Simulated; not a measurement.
Relaxed SiSe2 (SiS2 type, space group Ibam):

```xyz
6
Lattice="-3.1507 4.6508 2.9278 3.1507 -4.6508 2.9278 3.1507 4.6508 -2.9278" Properties=species:S:1:pos:R:3 pbc="T T T"
Se     1.8579     3.4575     2.9278
Se     1.2928    -1.1933     2.9278
Se     1.8579     5.8441     0.0000
Se     1.2928     1.1933     0.0000
Si     0.0000     0.0000     4.3917
Si     0.0000     0.0000     1.4639
```

In this cell atom 6 (Si, nearest neighbour Se at 2.289 Å; its periodic images, 5.86 Å or more away, move with it) is moved by s along Cartesian [111], unit vector (0.577, 0.577, 0.577); all other atoms and the cell stay fixed.

Level of theory: PBEsol (plane waves to 420 eV, PAW, scalar-relativistic). k mesh 6×6×6 (Γ-centred), Fermi-Dirac smearing 0.05 eV. The energy includes the smearing's −TS. SiSe2 was relaxed with its symmetry unable to fall. ΔE is measured from the undisplaced structure.

```
s (Å)   ΔE (meV/cell)
------  -------------
-0.460           2670
-0.368           1510
-0.276            757
-0.184            301
-0.092             68
0.000               0
0.092              56
0.184             202
0.276             412
0.368             661
0.460             929
```

Task: What force constant k = d²E/ds² at s = 0 does the table give?

Result: 15 eV/Å². It is the second difference of the nearest points, corrected with the next pair.

Task: With k = 14.51 eV/Å² from the forces, is the well harmonic out to s = 0.460 Å?

Result: ½ks² = 1535 meV/cell against the computed 929 meV/cell, so the well is softer than harmonic there.

(A displaced cell: forces are minus the slopes of the energy, force constants its curvatures, and phonons follow from these.)
